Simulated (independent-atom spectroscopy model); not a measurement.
# Microprobe k-ratios of Ba₂H₆Os

Material: Ba₂H₆Os, density 5.903 g/cm³ (from a DFT-relaxed cell). k-ratios are calculated against notional pure-element standards by Monte Carlo with 8000 tracks; absorption is included, secondary fluorescence is not, and H to Be give no line.

Beam 20 keV at normal incidence, take-off angle 40°.

| line | mass share (%) | k-ratio | k / mass fraction | escaping fraction | mean depth (nm) |
| --- | --- | --- | --- | --- | --- |
| Ba Lα | 58.3 | 0.539 | 0.92 | 0.83 | 430 |
| Os Lα | 40.4 | 0.371 | 0.92 | 0.94 | 330 |

Run: 0.86 s of CPU time on 1 thread of Intel(R) Xeon(R) Processor @ 2.60GHz (shared host), peak memory 0.87 GiB. The time includes the standards where they had not yet been cached.
